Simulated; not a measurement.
Input file for the program:

Input:
```yaml
crystal:
  lattice:
    - [6.1650835514, 0.0, 0.0]
    - [0.0, 6.1650835514, 0.0]
    - [0.0, 0.0, 6.3656204427]
  atoms:
    - { symbol: Ga, position: [0.5, 0.0, 0.0] }
    - { symbol: Ga, position: [0.5, 0.0, 0.5] }
    - { symbol: Ga, position: [0.0, 0.5, 0.5] }
    - { symbol: Ga, position: [0.0, 0.5, 0.0] }
    - { symbol: Ga, position: [0.652320271, 0.347679729, 0.7443631706] }
    - { symbol: Ga, position: [0.347679729, 0.652320271, 0.2556368294] }
    - { symbol: Ga, position: [0.152320271, 0.152320271, 0.2443631706] }
    - { symbol: Ga, position: [0.847679729, 0.847679729, 0.7556368294] }
    - { symbol: Ga, position: [0.347679729, 0.652320271, 0.7443631706] }
    - { symbol: Ga, position: [0.652320271, 0.347679729, 0.2556368294] }
    - { symbol: Ga, position: [0.847679729, 0.847679729, 0.2443631706] }
    - { symbol: Ga, position: [0.152320271, 0.152320271, 0.7556368294] }
    - { symbol: Co, position: [0.8461773739, 0.1538226261, 0.0] }
    - { symbol: Co, position: [0.1538226261, 0.8461773739, 0.0] }
    - { symbol: Co, position: [0.3461773739, 0.3461773739, 0.5] }
    - { symbol: Co, position: [0.6538226261, 0.6538226261, 0.5] }
kpoints:
  mp_grid: { grid: [7, 7, 7] }
basis: { xc_grid: 2 }
hamiltonian:
  xc: pbesol
  pseudopotentials: { kind: paw }
scf:
  occupations: { method: gaussian, width: 0.1 }
relax:
  f_tol: 0.002
  max_steps: 60
  cell: { stress_tol: 0.015 }
output: { eigenvalues: true }
```

Output (shortened):

```
Pseudopotential: Ga, paw, valence charge 13
Pseudopotential: Co, paw, valence charge 17
Functional definition: PBEsol
Crystal: 16 atoms, lattice volume = 241.946 Å³
Basis set: ecut = 420 eV, 4745 PW (Γ), exchange–correlation on 90×90×90 points (8 copies of the dense FFT grid, shifted against one another)
Bands: 135, of which v1, the nominal top of the filled ones, is band 112 counted from 1 (111 counted from 0)
Symmetry: 16 space group operations
Space group: P42/mnm (ITA 136), of the structure as read, at distance tolerance 6.2e-5 Å
k-points: 40 of 343
SCF 1 converged in 9 iterations: F = -65295.220909 eV  dr2 = 3.14e-8
relax step   1: F+E_penalty+E_count = -65295.22090922 eV  Δ(F+E_penalty+E_count) = +0.000e0 eV  max|allowed force component| = 9.026e-3 eV/Å  Δτ_max = 0.0000 Å  P = +0.034 GPa  Ω = 241.946 Å³  (9 SCF iters, dr2 threshold 1.00e-7 eV, accepted)
Crystal: 16 atoms, lattice volume = 241.995 Å³
SCF 2 converged in 7 iterations: F = -65295.220995 eV  dr2 = 8.88e-10
relax step   2: F+E_penalty+E_count = -65295.22099515 eV  Δ(F+E_penalty+E_count) = -8.593e-5 eV  max|allowed force component| = 4.414e-3 eV/Å  Δτ_max = 0.0014 Å  P = +0.005 GPa  Ω = 241.995 Å³  energy of the carried Pulay correction = -2.274e-5 eV  (7 SCF …
Crystal: 16 atoms, lattice volume = 241.990 Å³
SCF 3 converged in 7 iterations: F = -65295.221035 eV  dr2 = 7.69e-10
relax step   3: F+E_penalty+E_count = -65295.22103481 eV  Δ(F+E_penalty+E_count) = -3.966e-5 eV  max|allowed force component| = 5.541e-4 eV/Å  Δτ_max = 0.0017 Å  P = -0.003 GPa  Ω = 241.990 Å³  energy of the carried Pulay correction = -2.060e-5 eV  (7 SCF …
Crystal: 16 atoms, lattice volume = 241.990 Å³
SCF 4 converged in 10 iterations: F = -65295.221081 eV  dr2 = 1.09e-15
relax step   4: F+E_penalty+E_count = -65295.22108106 eV  Δ(F+E_penalty+E_count) = -4.626e-5 eV  max|allowed force component| = 5.618e-4 eV/Å  Δτ_max = 0.0000 Å  P = -0.003 GPa  Ω = 241.990 Å³  stress off target by 8.66e-3 GPa  SCF on the basis re-selected at …
SCF converged after 10 iterations
Stability not checked: this state was not tested for a lower state beside it, because too few of the mixer's solves of this state at the end of the SCF gave a …
Free energy (F): -65295.221081 eV
Harris-Foulkes:  -65295.221081 eV  (|F-HF|=2.91e-11)
Internal energy: -65295.205980 eV  (E = F + TS)
E sigma→0 (E₀):  -65295.213530 eV
Entropy (-TS):   -0.015102 eV (-0.944 meV/atom)
Fermi energy:    12.691218 eV
--- Per-component energies (eV) ---
  E_band       = -1391.781656
  E_kinetic    = 3229.797169
  E_local      = -36111.179189  (includes V_loc(G=0)·N_el)
  E_nonlocal   = 6928.620856
  E_hartree    = 16481.859665
  E_xc         = -1467.058719
  E_vxc        = -1532.773099  (∫ρ·V_xc dr)
  E_paw        = -29315.396093  (= ΣΔE_a)
  E_vpaw       = -6869.965518  (= ΣTr[D̂ρ^β])
  E_aug_tail   = -0.001206  (compensation charges beyond the density's cutoff)
  E_ewald      = -25052.957874
  E_core_change = 11.109411  (= ΣΔE_core)
  E_smearing   = -0.015102  (= −TS)
  E_closure    =  0.000000  (closes the sum)
  Σ components = -65295.221081   (vs F -65295.221081, Δ=0.00e0)
--- Forces (eV/Å), atoms counted from 1 ---
  atom   1  Ga     0.00000000     0.00000000     0.00000000
  atom   2  Ga     0.00000000     0.00000000     0.00000000
  atom   3  Ga     0.00000000     0.00000000     0.00000000
  atom   4  Ga     0.00000000     0.00000000     0.00000000
  atom   5  Ga     0.00006579    -0.00006579    -0.00050984
  atom   6  Ga    -0.00006579     0.00006579     0.00050984
  atom   7  Ga     0.00006579     0.00006579    -0.00050984
  atom   8  Ga    -0.00006579    -0.00006579     0.00050984
  atom   9  Ga    -0.00006579     0.00006579    -0.00050984
  atom  10  Ga     0.00006579    -0.00006579     0.00050984
  atom  11  Ga    -0.00006579    -0.00006579    -0.00050984
  atom  12  Ga     0.00006579     0.00006579     0.00050984
  atom  13  Co     0.00056179    -0.00056179     0.00000000
  atom  14  Co    -0.00056179     0.00056179     0.00000000
  atom  15  Co     0.00056179     0.00056179     0.00000000
  atom  16  Co    -0.00056179    -0.00056179     0.00000000
  max |Σ_I F_I| component: 3.56e-17 eV/Å
--- Stress (GPa, compression-positive) ---
        0.000050       0.000000       0.000000
        0.000000       0.000050       0.000000
        0.000000       0.000000      -0.008664
  P = ⅓ Tr σ = -0.0029 GPa (-0.029 kbar)
--- Band table (eV; the first three rows and the last of 40) ---
  k-point 0: bands = ["-81.9759", "-81.9759", "-81.9723", "-81.9723", "-45.5295", "-45.5295", "-45.5260", "-45.5260", "-45.4208", "-45.4204", "-45.3789", "-45.3789", "-45.3766", "-45.3763", "-45.3723", "-45.3723", "-2.6090", "-2.6025", "-2.6025", "-2.5759", …
  k-point 1: bands = ["-81.9759", "-81.9759", "-81.9723", "-81.9723", "-45.5295", "-45.5295", "-45.5260", "-45.5260", "-45.4207", "-45.4204", "-45.3789", "-45.3789", "-45.3766", "-45.3763", "-45.3723", "-45.3723", "-2.5997", "-2.5977", "-2.5977", "-2.5699", …
  k-point 2: bands = ["-81.9759", "-81.9759", "-81.9723", "-81.9723", "-45.5295", "-45.5295", "-45.5260", "-45.5260", "-45.4207", "-45.4204", "-45.3789", "-45.3789", "-45.3766", "-45.3763", "-45.3723", "-45.3723", "-2.5849", "-2.5849", "-2.5736", "-2.5524", …
  k-point 39: bands = ["-81.9759", "-81.9759", "-81.9723", "-81.9723", "-45.5300", "-45.5300", "-45.5256", "-45.5256", "-45.4205", "-45.4205", "-45.3789", "-45.3789", "-45.3765", "-45.3765", "-45.3723", "-45.3723", "-2.5526", "-2.5525", "-2.5504", "-2.5487", …
--- Relaxed structure (3 steps of the walk, 3 accepted, 1 SCFs on fresh bases) ---
  F+E_penalty+E_count = -65295.22108106 eV   max|allowed force component| = 5.618e-4 eV/Å   (the final SCF, on the basis selected at the relaxed cell)
  cell:  # Å, volume = 241.9905 Å³
    - [6.167177751635138, 0.0, 0.0]
    - [0.0, 6.167177751635138, 0.0]
    - [0.0, 0.0, 6.362463818432189]
  atoms:
    - { symbol: Ga, position: [0.5, 0.0, 0.0] }
    - { symbol: Ga, position: [0.5, 0.0, 0.5] }
    - { symbol: Ga, position: [0.0, 0.5, 0.5] }
    - { symbol: Ga, position: [0.0, 0.5, 0.0] }
    - { symbol: Ga, position: [0.6520210294420123, 0.34797897055798754, 0.7446101031029282] }
    - { symbol: Ga, position: [0.34797897055798754, 0.6520210294420123, 0.2553898968970721] }
    - { symbol: Ga, position: [0.15202102944201248, 0.15202102944201248, 0.24461010310292797] }
    - { symbol: Ga, position: [0.8479789705579875, 0.8479789705579875, 0.7553898968970721] }
    - { symbol: Ga, position: [0.34797897055798754, 0.6520210294420123, 0.7446101031029282] }
    - { symbol: Ga, position: [0.6520210294420123, 0.34797897055798754, 0.2553898968970721] }
    - { symbol: Ga, position: [0.8479789705579875, 0.8479789705579875, 0.24461010310292797] }
    - { symbol: Ga, position: [0.15202102944201248, 0.15202102944201248, 0.7553898968970721] }
    - { symbol: Co, position: [0.8461511516749918, 0.15384884832500823, 0.0] }
    - { symbol: Co, position: [0.15384884832500823, 0.8461511516749918, 0.0] }
    - { symbol: Co, position: [0.3461511516749917, 0.3461511516749917, 0.5] }
    - { symbol: Co, position: [0.6538488483250081, 0.6538488483250081, 0.5] }
```

Cost: roughly 7 core-minutes on shared cores.

Space group P4_2/mnm. The first step of the workflow began from a Materials Project structure, measured or hypothetical; the Crystallography Open Database files this formula in space group No. 136, but the cells were not matched. Whether it is the stable phase at ambient conditions was not checked. The cell was relaxed with PBEsol under the symmetry of its start; its stability against distortions is not shown here. The run is not spin-polarised. Spin–orbit coupling is left out wherever it is not named.

Potentials: the later of the program's two PAW sets.

The program is a plane-wave DFT code.
